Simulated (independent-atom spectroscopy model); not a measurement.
Model calculation of the refractive index n = 1 − δ + i β from Henke atomic scattering factors, independent atoms; the tables cover 30 eV to 30 keV.

The intended calculation: YCo₄B₄, density 7.004 g/cm³, photon energy 6403.8 eV.

Task: This was typed. What does the program do?

```yaml
formula: YCo4B4
density: -7.004   # g/cm3
photon_energy: 6403.8   # eV
```

Result: It refuses the input: density must be positive. The density has a minus sign. The sound input gives δ = 3.100e-05 and β = 1.111e-06.
